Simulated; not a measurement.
Si in space group Fd-3m (No. 227; Si on 8a, Si on 32e, Si on 96g) at seven volumes, PBEsol in a plane-wave PAW code, the cubic cell held fixed and the atoms relaxed at each. One row is withheld.

```json
[
 {"V (Å³/atom)": "20.926", "P (GPa)": "7.56", "gap on the k-mesh (eV)": "0.23"},
 {"V (Å³/atom)": "21.616", "P (GPa)": "4.63", "gap on the k-mesh (eV)": "0.31"},
 {"V (Å³/atom)": "22.306", "P (GPa)": "2.14", "gap on the k-mesh (eV)": "0.38"},
 {"V (Å³/atom)": "22.995", "P (GPa)": "0.00", "gap on the k-mesh (eV)": "0.44"},
 {"V (Å³/atom)": "23.685", "P (GPa)": "-1.83", "gap on the k-mesh (eV)": "0.48"},
 {"V (Å³/atom)": "24.375", "P (GPa)": "?", "gap on the k-mesh (eV)": "?"},
 {"V (Å³/atom)": "25.065", "P (GPa)": "-4.70", "gap on the k-mesh (eV)": "0.50"}
]
```

**Question.** Fit the shown pressures and predict the withheld one.

**Answer.** Third-order Birch–Murnaghan: P = (3/2)B₀(x^(7/2) − x^(5/2))[1 + (3/4)(B′ − 4)(x − 1)] with x = (V₀/V)^(2/3). Least squares on the six rows gives V₀ = 22.996 Å³/atom, B₀ = 65.57 GPa, B′ = 4.26. At V = 24.375, x = 0.9619 and P = -3.37 GPa. The run itself gave -3.38 GPa.

**Question.** Do the same for the gap.

**Answer.** A parabola in y = ln(V/V₀) gives E_g = 0.44 + (1.5)y + (-8)y² eV; at y = 0.0582 that is 0.50 eV. The run gave 0.49 eV.

The workflow started from a Materials Project entry (that database holds measured and hypothetical structures alike). Its sites differ from those of the usual phase in this space group: they are the sites of the type-II silicon clathrate, but the coordinates are not that clathrate's. The 8a atoms lie well beyond a normal Si–Si bond length from their 32e neighbours, so the stiffness and gap here should not be taken for those of the real clathrate. Symmetry was held in the PBEsol relaxation; whether a distortion lowers the energy is not shown.

Potentials: the earlier of the program's two PAW sets. The files were generated under PBE; for other functionals the program regenerates the frozen cores, and for LDA and PBEsol the local potential too.
